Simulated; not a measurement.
This cell of Sc3InN (anti-perovskite) is off equilibrium:

```
CELL_PARAMETERS angstrom
      4.41593     0.00000     0.00000
      0.00000     4.41593     0.00000
      0.00000     0.00000     4.41593
ATOMIC_POSITIONS crystal
  Sc 0.50000 0.50000 0.00000
  Sc 0.00000 0.50000 0.50000
  Sc 0.50000 0.00000 0.50000
  In 0.00000 0.00000 0.00000
  N  0.44022 0.50000 0.50000
```

All values below come from PBEsol (plane waves to 420 eV, PAW, scalar-relativistic). k mesh 9×9×9 (Γ-centred), Fermi-Dirac smearing 0.05 eV. Energies are smeared free energies. Stress and pressure are positive under compression. With partly filled bands, energies and forces of such displacements shift with the k mesh and the smearing. Sc3InN is run without spin polarisation. Sc3InN was relaxed with its symmetry unable to fall.

Q: What forces act on the atoms (eV/Å, Cartesian)?

A: 
```
atom      Fx     Fy     Fz
----  ------  -----  -----
Sc1   -0.410  0.000  0.000
Sc2   -2.135  0.000  0.000
Sc3   -0.410  0.000  0.000
In4   -0.341  0.000  0.000
N5     3.296  0.000  0.000
```

Q: Give the stress tensor in GPa and the pressure.

A: 
```
    5.4      0.0      0.0
    0.0      0.4      0.0
    0.0      0.0      0.4
```
The pressure, a third of the trace, is 2.0 GPa.

Q: In it atom 5 sits (-0.264, 0.000, 0.000) Å away from its relaxed site. What is its energy relative to the relaxed cell?

A: 405 meV/cell.

(A displaced cell: forces are minus the slopes of the energy, force constants its curvatures, and phonons follow from these.)
